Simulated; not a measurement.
CdSiP$_{2}$:
```yaml
crystal:
  lattice:
    - [-2.84718, 2.84718, 5.24074]
    - [2.84718, -2.84718, 5.24074]
    - [2.84718, 2.84718, -5.24074]
  atoms:
    - { symbol: Cd, position: [0.75000, 0.25000, 0.50000] }
    - { symbol: Cd, position: [0.00000, 0.00000, 0.00000] }
    - { symbol: Si, position: [0.25000, 0.75000, 0.50000] }
    - { symbol: Si, position: [0.50000, 0.50000, 0.00000] }
    - { symbol: P, position: [0.17117, 0.12500, 0.54617] }
    - { symbol: P, position: [0.57883, 0.62500, 0.45383] }
    - { symbol: P, position: [0.37500, 0.82883, 0.95383] }
    - { symbol: P, position: [0.87500, 0.42117, 0.04617] }
```

Relaxed with r²SCAN. DFT-r²SCAN with PAW potentials gives a gap of 1.60 eV.

What gap does HSE06 give on the same cell (PAW)?

2.01 eV, 0.40 eV more. The hybrid was solved on a coarser mesh and at special points; the gap given is the minimum over both.

| k | v1 r²SCAN | c1 r²SCAN | v1 HSE06 | c1 HSE06 |
|---|---|---|---|---|
| Γ | 0.00 | 1.60 | 0.00 | 2.01 |
| M | -0.77 | 2.24 | (withheld) | (withheld) |
| X | -0.46 | 2.24 | -0.48 | 2.69 |
| P | -0.77 | 2.83 | (withheld) | (withheld) |
| N | -0.52 | 2.76 | -0.53 | 3.26 |
| S0 | -0.20 | 2.02 | (withheld) | (withheld) |
| R | -0.67 | 2.48 | (withheld) | (withheld) |

Top valence (v1) and lowest conduction level (c1) in eV from each method's valence maximum (which need not be a listed point): supply the withheld HSE06 values.


- M, v1 HSE06: -0.81
- M, c1 HSE06: 2.65
- P, v1 HSE06: -0.82
- P, c1 HSE06: 3.31
- S0, v1 HSE06: -0.22
- S0, c1 HSE06: 2.47
- R, v1 HSE06: -0.69
- R, c1 HSE06: 2.94

Cost on shared cores: the r²SCAN run (SCF on a 7×7×7 mesh, then bands and DOS) very roughly 7 core-minutes, the HSE06 run (SCF on 4×4×4, then a few points) around 12 core-minutes (rough); the tasks are unlike.

Space group I-42d (chalcopyrite). The r²SCAN relaxation kept the symmetry of its start. Spin–orbit coupling is left out wherever it is not named.

Potentials: the later of the program's two PAW sets.
